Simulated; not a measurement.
An unnamed-code run. Input:

Unnamed-code input:
```yaml
crystal:
  lattice:
    - [2.0358625902, 1.1754058145, 12.0000092044]
    - [-2.0358625902, 1.1754058145, 12.0000092044]
    - [0.0, -2.350811629, 12.0000092044]
  atoms:
    - { symbol: Ga, position: [0.2546747172, 0.2546747172, 0.2546747172] }
    - { symbol: Ga, position: [0.7453252828, 0.7453252828, 0.7453252828] }
    - { symbol: Ge, position: [0.3222951336, 0.3222951336, 0.3222951336] }
    - { symbol: Ge, position: [0.6777048664, 0.6777048664, 0.6777048664] }
    - { symbol: Te, position: [0.1134515093, 0.1134515093, 0.1134515093] }
    - { symbol: Te, position: [0.8865484907, 0.8865484907, 0.8865484907] }
kpoints:
  mp_grid: { grid: [8, 8, 8] }
hamiltonian:
  xc: r2scan
  pseudopotentials: { kind: paw }
scf:
  occupations: { method: gaussian, width: 0.01 }
relax:
  f_tol: 0.01
  max_steps: 60
  cell: { stress_tol: 0.008 }
output: { eigenvalues: true }
```

Output (shortened):

```
Relaxation: its limit of steps is 60 (relax.max_steps)
basis.fft_grid_basis auto: the FFT boxes are laid along the combinations [[1, 0, -1], [0, 1, -1], [0, 0, 1]] of the cell's own vectors, 4.072, 4.072 and 12.228 …
Pseudopotentials: kind: paw
Pseudopotential: Ga, paw, valence charge 13
Pseudopotential: Ge, paw, valence charge 14
Pseudopotential: Te, paw, valence charge 16
Functional definition: r2SCAN
Crystal: 6 atoms, lattice volume = 172.294 Å³
Basis set: ecut = 500 eV, 4411 PW (Γ), FFT grids on a1−a3, a2−a3, a3, exchange–correlation on 120×120×360 points (64 copies of the dense FFT grid, shifted against one another)
Bands: 52, of which v1, the nominal top of the filled ones, is band 43 counted from 1 (42 counted from 0)
Symmetry: 12 space group operations
Space group: R-3m (ITA 166), of the structure as read, at distance tolerance 5.6e-5 Å
k-points: 65 of 512
PAW frozen core: Ga, regenerated for the run's functional
PAW frozen core: Ge, regenerated for the run's functional
PAW frozen core: Te, regenerated for the run's functional
Initial wavefunctions: pseudopotential atomic-orbital guess
Eigensolver: davidson
Functional: x = r2scan, c = r2scan; τ floored in thin density (d = 2e-4 eV/Å³)
all-band conjugate gradients solve this SCF's bands
SCF 1 converged in 8 iterations: F = -30177.780624 eV  dr2 = 2.44e-8
relax step   1: F+E_penalty+E_count = -30177.78062432 eV  Δ(F+E_penalty+E_count) = +0.000e0 eV  max|allowed force component| = 1.985e-2 eV/Å  Δτ_max = 0.0000 Å  P = +0.019 GPa  Ω = 172.294 Å³  (8 SCF iters, dr2 threshold 1.00e-7 eV, accepted)
density extrapolation: transplant  |δρ|_rms = 3.095e-2 e/Å³  SAD shift = 3.878e-2 e/Å³
Crystal: 6 atoms, lattice volume = 171.901 Å³
Initial density: handed on by an earlier stage of this run
Initial wavefunctions: those handed on with the density
SCF 2 converged in 7 iterations: F = -30177.780406 eV  dr2 = 1.68e-8
relax step   2: F+E_penalty+E_count = -30177.78040586 eV  Δ(F+E_penalty+E_count) = +2.185e-4 eV  max|allowed force component| = 4.364e-2 eV/Å  Δτ_max = 0.0154 Å  P = -0.045 GPa  Ω = 171.901 Å³  energy of the carried Pulay correction = +8.869e-5 eV  (7 SCF …
density extrapolation: transplant  |δρ|_rms = 3.098e-2 e/Å³  SAD shift = 2.602e-2 e/Å³
Crystal: 6 atoms, lattice volume = 172.167 Å³
SCF 3 converged in 11 iterations: F = -30177.780749 eV  dr2 = 7.68e-13
relax step   3: F+E_penalty+E_count = -30177.78074900 eV  Δ(F+E_penalty+E_count) = -1.247e-4 eV  max|allowed force component| = 7.319e-4 eV/Å  Δτ_max = 0.0049 Å  P = -0.001 GPa  Ω = 172.167 Å³  energy of the carried Pulay correction = +2.867e-5 eV  (11 SCF iters, accepted)
Crystal: 6 atoms, lattice volume = 172.167 Å³
Initial wavefunctions: pseudopotential atomic-orbital guess (no wavefunctions were taken with the density)
SCF 4 converged in 5 iterations: F = -30177.780721 eV  dr2 = 8.61e-13
relax step   4: F+E_penalty+E_count = -30177.78072057 eV  Δ(F+E_penalty+E_count) = +2.843e-5 eV  max|allowed force component| = 7.322e-4 eV/Å  Δτ_max = 0.0000 Å  P = -0.001 GPa  Ω = 172.167 Å³  stress off target by 1.42e-3 GPa  SCF on the basis re-selected at …
SCF converged after 5 iterations
Stability not checked: this state was not tested for a lower state beside it, because too few of the mixer's solves of this state at the end of the SCF gave a …
Free energy (F): -30177.780721 eV
Harris-Foulkes:  -30177.780721 eV  (|F-HF|=3.64e-12)
Internal energy: -30177.780721 eV  (E = F + TS)
E sigma→0 (E₀):  -30177.780721 eV
Fermi energy:    7.426508 eV
--- Per-component energies (eV) ---
  E_band       = -1103.774126
  E_kinetic    = 811.159382
  E_local      = -13414.877489  (includes V_loc(G=0)·N_el)
  E_nonlocal   = 1072.049424
  E_hartree    = 6579.667437
  E_xc         = -492.210208
  E_vxc        = -476.677767  (∫ρ·V_xc dr)
  E_paw        = -17447.878828  (= ΣΔE_a)
  E_vpaw       = -2282.372590  (= ΣTr[D̂ρ^β])
  E_aug_tail   = -0.000134  (compensation charges beyond the density's cutoff)
  E_vtau       = 27.610093  (kinetic-family band-sum trace: ∫τ·v_τ [+ j·A + Jᵃ·Aᵃ] dr)
  E_ewald      = -7282.782344
  E_core_change = -2.907960  (= ΣΔE_core)
  E_smearing   =  0.000000  (= −TS)
  E_closure    = 0.000000  (closes the sum)
  Σ components = -30177.780721   (vs F -30177.780721, Δ=0.00e0)
--- Forces (eV/Å), atoms counted from 1 ---
  atom   1  Ga     0.00000000     0.00000000     0.00017074
  atom   2  Ga     0.00000000     0.00000000    -0.00017074
  atom   3  Ge     0.00000000     0.00000000    -0.00073217
  atom   4  Ge     0.00000000     0.00000000     0.00073217
  atom   5  Te     0.00000000     0.00000000    -0.00011407
  atom   6  Te     0.00000000     0.00000000     0.00011407
  max |Σ_I F_I| component: 1.73e-18 eV/Å
--- Stress (GPa, compression-positive) ---
       -0.001419       0.000000       0.000000
        0.000000      -0.001419       0.000000
        0.000000       0.000000      -0.000213
  P = ⅓ Tr σ = -0.0010 GPa (-0.010 kbar)
  The stress holds the Pulay correction. Without it, at fixed plane waves, as pw.x and ABINIT print it: P = -0.0372 GPa
  The stress includes an estimate of the error left by incomplete SCF convergence (largest component 0.0000 GPa).
--- Band table (eV; the first three rows and the last of 65) ---
  k-point 0: bands = ["-30.7199", "-30.7199", "-30.7199", "-30.7199", "-30.6585", "-30.6585", "-30.6582", "-30.6582", "-30.6365", "-30.6363", "-18.0889", "-18.0889", "-18.0207", "-18.0207", "-17.9732", "-17.9448", "-17.8549", "-17.8549", "-17.8331", …
  k-point 1: bands = ["-30.7199", "-30.7199", "-30.7193", "-30.7193", "-30.6587", "-30.6585", "-30.6584", "-30.6583", "-30.6362", "-30.6360", "-18.0942", "-18.0913", "-18.0156", "-18.0109", "-17.9767", "-17.9410", "-17.8660", "-17.8640", "-17.8272", …
  k-point 2: bands = ["-30.7199", "-30.7198", "-30.7179", "-30.7179", "-30.6591", "-30.6589", "-30.6586", "-30.6583", "-30.6354", "-30.6352", "-18.1027", "-18.0919", "-18.0131", "-17.9911", "-17.9861", "-17.9264", "-17.8833", "-17.8735", "-17.8252", …
  k-point 64: bands = ["-30.7199", "-30.7199", "-30.7199", "-30.7199", "-30.6585", "-30.6585", "-30.6582", "-30.6582", "-30.6365", "-30.6363", "-18.0889", "-18.0889", "-18.0207", "-18.0207", "-17.9732", "-17.9448", "-17.8549", "-17.8549", "-17.8331", …
  band table: 52 of 52 bands, residual norms ≤ 1.0e-3 eV
--- Relaxed structure (3 steps of the walk, 2 accepted, 1 SCFs on fresh bases) ---
  F+E_penalty+E_count = -30177.78072057 eV   max|allowed force component| = 7.322e-4 eV/Å   (the final SCF, on the basis selected at the relaxed cell)
to start a new deck from the relaxed geometry:
  cell:  # Å, volume = 172.1666 Å³
    - [2.035101959047129, 1.1749666638841925, 12.000129409434347]
    - [-2.035101959047129, 1.1749666638841925, 12.000129409434347]
    - [0.0, -2.349933327768385, 12.000129409434347]
  atoms:
    - { symbol: Ga, position: [0.25463586496098667, 0.25463586496098667, 0.25463586496098667] }
    - { symbol: Ga, position: [0.7453641350390133, 0.7453641350390133, 0.7453641350390133] }
    - { symbol: Ge, position: [0.3222552609450912, 0.3222552609450912, 0.3222552609450912] }
    - { symbol: Ge, position: [0.6777447390549091, 0.6777447390549091, 0.6777447390549091] }
    - { symbol: Te, position: [0.11358797997397821, 0.11358797997397821, 0.11358797997397821] }
    - { symbol: Te, position: [0.8864120200260219, 0.8864120200260219, 0.8864120200260219] }
```

Cost: about 4 core-minutes (a rough figure) on shared cores.

The workflow started from a Materials Project entry (that database holds measured and hypothetical structures alike); the Crystallography Open Database copy checked does not list it. Its standing as an ambient phase is unchecked. The cell was relaxed with r²SCAN under the symmetry of its start; its stability against distortions is not shown here. A crystal of weakly bound layers computed without a dispersion correction: the cell and the soft elastic constants depend strongly on that. Scalar-relativistic: spin–orbit coupling is off unless named, which matters more the heavier the elements.

Potentials: the later of the program's two PAW sets.

The unnamed code is a plane-wave DFT program.
